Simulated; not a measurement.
Ta₅Si₃:
```
Ta5Si3
1.0
   -3.27859     3.27859     5.96691
    3.27859    -3.27859     5.96691
    3.27859     3.27859    -5.96691
Ta Si
10 6
Direct
  0.01447   0.18507   0.50000
  0.98553   0.81493   0.50000
  0.18507   0.68507   0.17060
  0.81493   0.31493   0.82940
  0.68507   0.51447   0.50000
  0.31493   0.48553   0.50000
  0.51447   0.01447   0.82940
  0.48553   0.98553   0.17060
  0.50000   0.50000   0.00000
  0.00000   0.00000   0.00000
  0.13013   0.63013   0.76025
  0.86987   0.36987   0.23975
  0.63013   0.86987   0.50000
  0.36987   0.13013   0.50000
  0.75000   0.75000   0.00000
  0.25000   0.25000   0.00000
```

Relaxed with PBE. Special points in fractions of this cell's reciprocal vectors: Γ (0.000, 0.000, 0.000); X (0.000, 0.000, 0.500); P (0.250, 0.250, 0.250); N (0.000, 0.500, 0.000); M (0.500, 0.500, -0.500); S (0.325, 0.675, -0.325); S0 (-0.325, 0.325, 0.325); R (-0.151, 0.151, 0.500); G (0.500, 0.500, -0.151).

### Question
List the band energies nearest the Fermi level at these points for PBE (plane waves, PAW).

### Answer
In eV from the Fermi level; about four levels below and three above (degenerate sets whole), none deeper than 8.9 eV; points with the same levels are listed once.

| k | below | above |
|---|---|---|
| Γ | -1.06 -1.00 -0.60 -0.60 | 0.45 0.45 0.51 |
| X | -1.29 -1.15 -0.75 -0.28 | 0.07 0.70 0.91 |
| P | -1.52 -1.52 -1.01 -1.01 | 0.18 0.18 1.02 1.02 |
| N | -1.42 -1.42 -1.30 -1.30 | 0.41 0.41 0.57 0.57 |
| M | -0.55 -0.28 -0.27 -0.27 | 0.03 0.15 0.15 |
| S | -1.27 -1.03 -1.01 -1.01 | 0.02 0.39 0.47 0.47 |
| R | -0.89 -0.76 -0.41 -0.12 | 0.40 0.48 1.21 |

Space group I4/mcm. The first step of the workflow began from a Materials Project structure, measured or hypothetical; the Crystallography Open Database files this formula in space group No. 140, but the cells were not matched. Its standing as an ambient phase is unchecked. The cell was relaxed with PBE under the symmetry of its start; its stability against distortions is not shown here. The run is not spin-polarised. Scalar-relativistic: spin–orbit coupling is off unless named, which matters more the heavier the elements.

Potentials: the earlier of the program's two PAW sets.
